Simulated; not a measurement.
Method: PBEsol, scalar-relativistic; no spin polarisation; PAW, 420 eV, 8×8×6 k-mesh, Gaussian smearing of 0.05 eV. The datasets are the program's generated set soft_2.

A compound XTe has these computed properties.

* Space group: Cmcm (No. 63)
* Conventional cell: a = 3.785 Å, b = 11.713 Å, c = 5.176 Å, α = 90.00°, β = 90.00°, γ = 90.00°
* Volume: 28.68 Å³/atom
* Band gap: zero (metallic)
* Density of states at the Fermi level: 0.61 states/(eV·atom)
* f electrons (orthogonalised atomic orbitals): X 0.55
* Formation energy from the elements (0 K, uncorrected): -1.05 eV/atom
* Bulk modulus (Birch–Murnaghan): 89 GPa
* Pressure derivative B0′: 4.7

Sites: X on 4c, Te on 4c.

**Question.** Which element is X?
A. Th
B. Ra
C. Pa
D. Ac

**Answer.** A. X is Th, so the compound is ThTe.

This is a trial structure; measured cells of the compound in the Crystallography Open Database are in space group Pm-3m.

No spin–orbit coupling, a notable omission for heavy elements.

Wall time of the runs with 4 atoms in the input, where recorded: PBEsol fixed-volume relaxation (4 runs), 19 to 22 s each; PBEsol single point, 23 s. They ran on 4 threads of Arm Neoverse V2. The times give a sense of scale, and aren't a controlled comparison. The hosts were shared, and the program was a development build.
